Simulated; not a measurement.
The cell whose phonons are given is a generated cell of AlRh: the first start was made by placing the elements on the sites of a structure type, and the end was not matched to a known phase here, so it may be hypothetical.

Phonons of a relaxed structure of AlRh by density-functional perturbation theory (low response-accuracy setting, no LO–TO term) at Γ and zone-boundary points with q components 0 or ½ of the primitive reciprocal vectors. These are PBE (plane waves to 420 eV, PAW, scalar-relativistic) values and carry that method's errors. Γ-centred k-mesh 14×14×10, Fermi–Dirac smearing 0.05 eV. The values are rounded to 5 cm⁻¹; in metals and narrow-gap cells they move by 10 % and more with mesh and smearing.

```yaml
crystal:
  lattice:
    - [3.20803, 0.00000, 0.00000]
    - [0.00000, 3.20803, 0.00000]
    - [0.00000, 0.00000, 5.58702]
  atoms:
    - { symbol: Al, position: [0.50000, 0.00000, 0.64429] }
    - { symbol: Al, position: [0.00000, 0.50000, 0.35571] }
    - { symbol: Rh, position: [0.50000, 0.00000, 0.16796] }
    - { symbol: Rh, position: [0.00000, 0.50000, 0.83204] }
```

Space group P4/nmm (No. 129), AFLOW prototype AB_tP4_129_c_c (B11, as in TiCu).

### Question
Are there soft modes? Where, and how strong?

### Answer
It is dynamically unstable: imaginary modes at M (½, ½, 0) (95i cm⁻¹).

### Question
Give the phonon wavenumbers.

### Answer
```json
[
 {"q": "Γ", "wavenumbers (cm⁻¹; i marks imaginary)": "0 (×3), 120 (×2), 185, 275, 280 (×2), 330 (×2), 340"},
 {"q": "X (½, 0, 0)", "wavenumbers (cm⁻¹; i marks imaginary)": "80 (×2), 135 (×2), 150 (×2), 255 (×2), 290 (×2), 360 (×2)"},
 {"q": "M (½, ½, 0)", "wavenumbers (cm⁻¹; i marks imaginary)": "95i (×2), 125 (×2), 160 (×2), 280 (×4), 370 (×2)"},
 {"q": "Z (0, 0, ½)", "wavenumbers (cm⁻¹; i marks imaginary)": "70 (×2), 105 (×2), 140, 145, 270, 275 (×2), 330 (×2), 350"}
]
```

### Question
The atoms are displaced along the most unstable mode at M (½, ½, 0) (one member of a degenerate set) (largest move 0.15 Å) and cell and atoms are relaxed. What results?

### Answer
The pattern moves Al by 1.00, Rh by 0.92 (largest amplitude of each element, relative to the largest of all) and lowers the symmetry to P2₁2₁2 (No. 18) in a cell of 8 atoms. On relaxation it does not go back: it reaches Pbcm (No. 57), 0.07 eV/atom below the parent; volume -1.5 %.

```cif
data_Al4Rh4
_chemical_formula_sum 'Al4 Rh4'
_space_group_name_H-M_alt 'Pbcm'
_space_group_IT_number 57
_space_group_name_Hall '-P 2c 2b'
_cell_length_a 5.23627
_cell_length_b 4.79123
_cell_length_c 4.51478
_cell_angle_alpha 90.000
_cell_angle_beta 90.000
_cell_angle_gamma 90.000
loop_
_atom_site_label
_atom_site_type_symbol
_atom_site_symmetry_multiplicity
_atom_site_Wyckoff_symbol
_atom_site_fract_x
_atom_site_fract_y
_atom_site_fract_z
_atom_site_occupancy
Al1 Al 4 d 0.34652 0.42678 0.25000 1
Rh1 Rh 4 d 0.15907 0.92612 0.25000 1
```

No spin polarisation in the result.
